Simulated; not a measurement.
Values for one crystal, relaxed and computed with an electronic-structure code at the r²SCAN level (PAW); other levels are named.

```yaml
volume_per_atom: 26.65 Å³
band_gap: 0.69 eV (smallest direct gap 0.69 eV)
Formation energy from the elements (no fitted shifts): -0.66 eV/atom
HSE06 gap on the r²SCAN cell: 0.87 eV
Gap with spin–orbit coupling: 0.20 eV
conduction_band_minimum: at S
valence_band_maximum: at T
```

Problem. Pick the material that matches.
A) MnS, nearly rock salt
B) PbS, rock salt
C) CdF2, fluorite
D) SiGe, wurtzite

Solution. B, PbS, rock salt

The crystal was run in a four-atom orthorhombic cell (Pmmn) that is rock salt to within a tiny distortion. S and T are labels of that cell's zone; both correspond to L points of rock salt, so the gap is in effect direct at L. The cell was relaxed with r²SCAN under the symmetry of its start. The references are the lowest solids computed at this level, not always the standard phases. Scalar-relativistic: spin–orbit coupling is off unless named, which matters more the heavier the elements.

Potentials: the later of the program's two PAW sets.
